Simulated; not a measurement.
Bi:
```yaml
crystal:
  lattice:
    - [4.57784, 0.00000, 0.00000]
    - [0.00000, 4.86058, 0.00000]
    - [0.00000, 0.00000, 33.00000]
  atoms:
    - { symbol: Bi, position: [0.00000, 0.02149, 0.55300] }
    - { symbol: Bi, position: [0.50000, 0.52149, 0.44700] }
    - { symbol: Bi, position: [0.50000, 0.59837, 0.53804] }
    - { symbol: Bi, position: [0.00000, 0.09837, 0.46196] }
```
The layer is periodic in x and y and isolated along z.

Relaxed with PBE.

Problem. Tabulate the total density of states from DFT-PBE with PAW potentials.

Solution. States/eV per cell of 4 atoms, means over 0.25 eV bins, energy of the bin centre from the valence-band maximum. The 12 × 10 × 1 k-mesh misses the band edges, which lie off the symmetry points: the gap is only 0.07 eV, so the bin at 0.11 eV isn't truly empty.

| E (eV) | total |
|---|---|
| -7.89 | 0.00 |
| -7.64 | 0.00 |
| -7.39 | 0.00 |
| -7.14 | 0.00 |
| -6.89 | 0.00 |
| -6.64 | 0.00 |
| -6.39 | 0.00 |
| -6.14 | 0.00 |
| -5.89 | 0.00 |
| -5.64 | 0.00 |
| -5.39 | 0.00 |
| -5.14 | 0.00 |
| -4.89 | 0.00 |
| -4.64 | 0.00 |
| -4.39 | 0.07 |
| -4.14 | 1.23 |
| -3.89 | 1.19 |
| -3.64 | 1.24 |
| -3.39 | 2.89 |
| -3.14 | 3.22 |
| -2.89 | 4.54 |
| -2.64 | 3.43 |
| -2.39 | 3.27 |
| -2.14 | 3.04 |
| -1.89 | 4.59 |
| -1.64 | 4.32 |
| -1.39 | 3.78 |
| -1.14 | 4.00 |
| -0.89 | 3.10 |
| -0.64 | 2.75 |
| -0.39 | 1.29 |
| -0.14 | 0.05 |
| 0.11 | 0.00 |
| 0.36 | 0.43 |
| 0.61 | 5.12 |
| 0.86 | 2.71 |
| 1.11 | 2.18 |
| 1.36 | 3.06 |
| 1.61 | 3.65 |
| 1.86 | 4.04 |
| 2.11 | 3.51 |
| 2.36 | 3.13 |
| 2.61 | 3.59 |
| 2.86 | 4.45 |
| 3.11 | 3.56 |
| 3.36 | 5.32 |

Space group Pmn2_1 (polar puckered (GeS)-type). The layer was typed in or built on a layer type; whether it exists free-standing was not checked. Symmetry was held in the PBE relaxation; whether a distortion lowers the energy is not shown. Scalar-relativistic: spin–orbit coupling is off unless named, which matters more the heavier the elements.

Potentials: the later of the program's two PAW sets.
